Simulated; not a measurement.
A scan (energy against volume; even scaling of the relaxed cell, symmetry kept) gave these values. Computed with PBEsol (plane waves to 420 eV, PAW, scalar-relativistic).

The bulk modulus at fixed cell shape B₀ (third-order Birch-Murnaghan fit) is 195 GPa. The pressure derivative B₀′ (fit) is 5.1 and the equilibrium volume of the fit is 12.18 Å³/atom.

Problem. Of these crystals, all scanned alike, which one is it?
(A) NaCl (NiAs type)
(B) hypothetical WTe₂ (rutile type, space group P4_2/mnm)
(C) SnO₂ (rutile)
(D) YOF (space group R-3m)

Solution. C, SnO₂ (rutile). The others have, for the bulk modulus at fixed cell shape: YOF 143 GPa, WTe2 100 GPa, NaCl 25.3 GPa

All were relaxed with their symmetry unable to fall. Spin-orbit coupling is left out. The relaxation of NaCl began in P-62m and ended in this group. The relaxation of SnO2 began in Imma and ended in this group. This structure of NaCl comes from the Materials Project and wasn't matched to a measured cell, so whether it has been observed is unchecked; the measured ambient cells at hand have space group No. 225. WTe2 is run without spin polarisation. WTe2 was placed on the rutile prototype; in this space group it isn't among the measured cells at hand, so it is a hypothetical phase, unless it forms under other conditions; the measured ambient cells at hand have space group No. 31. YOF is run without spin polarisation. With the shape held, the modulus is that of even scaling; a crystal free to change shape is softer.

(A scan under strain: stresses follow from slopes of the energy per volume, elastic moduli from its curvatures.)
